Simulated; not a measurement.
## Fields on a plane of TiPbO3 (cubic perovskite)

```
CELL_PARAMETERS angstrom
      3.96644     0.00000     0.00000
      0.00000     3.96644     0.00000
      0.00000     0.00000     3.96644
ATOMIC_POSITIONS crystal
  Pb 0.00000 0.00000 0.00000
  Ti 0.50000 0.50000 0.50000
  O  0.00000 0.50000 0.50000
  O  0.50000 0.50000 0.00000
  O  0.50000 0.00000 0.50000
```

The slice is a {100} plane (indices of the conventional cell) through the point (0.500, 0.500, 0.000) (fractional), spanned by u = [100] and v = [010] in vectors of this cell: u (3.97 Å) and v (3.97 Å, at 90° to u). It covers one period; positions are fractions (u, v).

Atoms on it: Pb at (0.50, 0.50); O at (0.00, 0.00).

The numbers are results of PBE (plane waves to 420 eV, PAW, scalar-relativistic), not measurements. k mesh 8×8×8. These are valence fields of a PAW run, semicore shells included where kept as valence: close to a nucleus they are smooth pseudo fields. Spin-orbit coupling is left out, though Pb is heavy. This is a high-temperature form of TiPbO3. TiPbO3 is run without spin polarisation. TiPbO3 was relaxed with its symmetry unable to fall.

```
|446699885522110000000000000000000000112255889966|
|999999663311000000000000000000000000001133669999|
|998866442211000000000000000000000000001122446688|
|555533221100000000000000000000000000000011223355|
|222211110000000000000000000000000000000000111122|
|111100000000000000000000000000000000000000000011|
|000000000000000000000011111100000000000000000000|
|000000000000000000111111111111110000000000000000|
|000000000000000011111111111111111100000000000000|
|000000000000000011111111111111111100000000000000|
|000000000000001111111100000011111111000000000000|
|000000000000001111111100000011111111000000000000|
|000000000000001111111100000011111111000000000000|
|000000000000000011111111111111111100000000000000|
|000000000000000011111111111111111100000000000000|
|000000000000000000111111111111110000000000000000|
|000000000000000000000011111100000000000000000000|
|111100000000000000000000000000000000000000000011|
|222211110000000000000000000000000000000000111122|
|555533221100000000000000000000000000000011223355|
|998866442211000000000000000000000000001122446688|
|999999663311000000000000000000000000001133669999|
|446699885522110000000000000000000000112255889966|
|004499995522110000000000000000000000112255999944|
```
Scale: ten equal steps from 0.001 (start of '0') to 0.294 (end of '9'), in the order '0123456789'. Values: density of the highest valence band (whole band, smooth part) in e/Å³. The map has 24 points along u (two characters each, u = 0 at the left) and 24 along v (v = 0 in the bottom row). 

```
|558899884422110000001111111111000000112244889988|
|999999663311110000111111111111110000111133669999|
|888866442211110011111111111111111100111122446688|
|444433221111111111111111111111111111111111223344|
|222211111111111111111111111111111111111111111122|
|111111111111111111111111111111111111111111111111|
|000000001111111111111100000011111111111111000000|
|000000111111111111000000000000001111111111110000|
|000011111111111100000000000000000011111111111100|
|001111111111111100000011111100000011111111111111|
|111111111111110000001111001111000000111111111111|
|111111111111110000001100000011000000111111111111|
|111111111111110000001111001111000000111111111111|
|001111111111111100000011111100000011111111111111|
|000011111111111100000000000000000011111111111100|
|000000111111111111000000000000001111111111110000|
|000000001111111111111100000011111111111111000000|
|111111111111111111111111111111111111111111111111|
|222211111111111111111111111111111111111111111122|
|444433221111111111111111111111111111111111223344|
|888866442211110011111111111111111100111122446688|
|999999663311110000111111111111110000111133669999|
|558899884422110000001111111111000000112244889988|
|225599884422110000000011111100000000112244889955|
```
Scale: ten equal steps from 0.000 (start of '0') to 0.040 (end of '9'), in the order '0123456789'. Values: density of the lowest conduction band (whole band as if filled, smooth part) in e/Å³. The map has 24 points along u (two characters each, u = 0 at the left) and 24 along v (v = 0 in the bottom row). 

Element round which the density of the highest valence band (whole band, smooth part) is largest on this plane: O. Element round which the density of the lowest conduction band (whole band as if filled, smooth part) is largest on this plane: O.
